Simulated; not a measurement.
A starting guess for Ag:

```xyz
2
Lattice="-2.5437 2.5437 1.3879 2.5437 -2.5437 1.3879 2.5437 2.5437 -1.3879" Properties=species:S:1:pos:R:3 pbc="T T T"
Ag     0.0000     0.0000     0.0000
Ag     0.0000     2.5437     0.6939
```

Task: What pressure does the unnamed program at the r²SCAN level (PAW) find here?

Result: 6.3 GPa.

Task: Cell and atoms are relaxed under the start's symmetry. What changes?

Result: The volume grows by 6.2 % and the energy changes by -30 meV/atom; space group I4_1/amd. Structure at the end of this first relaxation, on a 13×13×13 k-mesh:
```xyz
2
Lattice="-2.6294 2.6294 1.3793 2.6294 -2.6294 1.3793 2.6294 2.6294 -1.3793" Properties=species:S:1:pos:R:3 pbc="T T T"
Ag     0.0000     0.0000     0.0000
Ag     0.0000     2.6294     0.6896
```

The start of the workflow was typed in or built on a structure type; neither database checked (COD, Materials Project) lists it. It is not the phase usual at ambient conditions (space group No. 225). Symmetry was held in the r²SCAN relaxation; whether a distortion lowers the energy is not shown. The run is not spin-polarised.

Potentials: the earlier of the program's two PAW sets. The files were generated under PBE; for other functionals the program regenerates the frozen cores, and for LDA and PBEsol the local potential too.
